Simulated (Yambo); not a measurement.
Yambo run on K₂Te (anti-fluorite, space group Fm-3m, No. 225). The wavefunctions come from this Quantum ESPRESSO step (PBE, PseudoDojo stringent norm-conserving files, scalar-relativistic):

```
&CONTROL
  calculation = 'nscf'
  pseudo_dir = './pseudo'
  outdir = './out'
/
&SYSTEM
  ibrav = 0
  nat = 3
  ntyp = 2
  ecutwfc = 106.6
  ecutrho = 426.4
  occupations = 'fixed'
  force_symmorphic = .true.
  nbnd = 374
/
&ELECTRONS
  conv_thr = 3.0000000000000004e-09
  diago_full_acc = .true.
  diago_thr_init = 1e-08
/
ATOMIC_SPECIES
K 39.0983 K.upf
Te 127.6000 Te.upf
CELL_PARAMETERS angstrom
  0.000000000000   4.044611059000   4.044611059000
  4.044611059000   0.000000000000   4.044611059000
  4.044611059000   4.044611059000   0.000000000000
ATOMIC_POSITIONS crystal
K   0.750000000000   0.750000000000   0.750000000000
K   0.250000000000   0.250000000000   0.250000000000
Te   0.000000000000   0.000000000000   0.000000000000
K_POINTS automatic
2 2 2 0 0 0
```

Yambo input:

```
rim_cut
gw0
dyson
el_el_corr
HF_and_locXC
ppa
em1d
RandQpts= 1000000
RandGvec= 1 Ry
EXXRLvcs= 106.6 Ry
VXCRLvcs= 426.4 Ry
Chimod= "HARTREE"
% BndsRnXp
 5 | 373 |
%
NGsBlkXp= 12 Ry
% LongDrXp
 1.0 | 1.0 | 1.0 |
%
PPAPntXp= 27.2114 eV
% GbndRnge
 1 | 373 |
%
GTermKind= "BG"
DysSolver= "n"
ExtendOut
% QPkrange
 1 | 1 | 21 | 22 |
 2 | 2 | 21 | 22 |
 3 | 3 | 21 | 22 |
%
```

k points by index: 1 = Γ, 2 = L, 3 = X.

Resulting energies as the program prints them:

```
#    K-point    Band    Eo [eV]    E [eV]    E-Eo [eV]    Vxc [eV]    Vnlxc [eV]    Sc|Eo [eV]    Sc|E [eV]    dSc/dw|Eo [eV]    Re(Z)    Im(Z)
#
    1    21    -0.063560    -1.412918    -1.349358    -11.21559    -13.76934    0.876120    1.204392    -6.619341    0.804336    -0.001640
    1    22    2.262443    2.399059    0.136616    -6.362087    -3.113281    -3.085953    -3.112190    -5.220399    0.839032    -0.001464
    2    21    0.000000    -1.349373    -1.349373    -11.40084    -13.97377    0.894469    1.223559    -6.635774    0.803946    -0.001638
    2    22    4.088033    4.414280    0.326247    -7.088142    -3.382943    -3.313111    -3.378953    -5.488696    0.832147    -0.001694
    3    21    -0.016662    -1.392506    -1.375844    -11.38124    -13.99173    0.899284    1.234643    -6.632073    0.804033    -0.001640
    3    22    3.156431    3.229892    0.073461    -5.471018    -2.407691    -2.975933    -2.989866    -5.150410    0.840846    -0.001478
```
(The two width columns are left out.) Convergence of these settings isn't established.

Spin-orbit coupling is not included.

Geometry relaxed with PBEsol.
